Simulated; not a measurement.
According to the unnamed program at the PBE level (PAW), YAl2Si2 in the trigonal phase (P-3m1; Y on 1a, Al on 2d, Si on 2d) relaxes to a = 4.211 Å, c = 6.562 Å. Against the elements it lies at -0.39 eV/atom, with no fitted shifts.

Electronic character: metallic (no gap).

The first step of the workflow began from a Materials Project structure, measured or hypothetical; the Crystallography Open Database files this formula in space group No. 164, but the cells were not matched. Whether it is the stable phase at ambient conditions was not checked. The cell was relaxed with PBE under the symmetry of its start; its stability against distortions is not shown here. The run is not spin-polarised. The references are the lowest solids computed at this level, not always the standard phases. Spin–orbit coupling is left out wherever it is not named.

Potentials: the later of the program's two PAW sets.
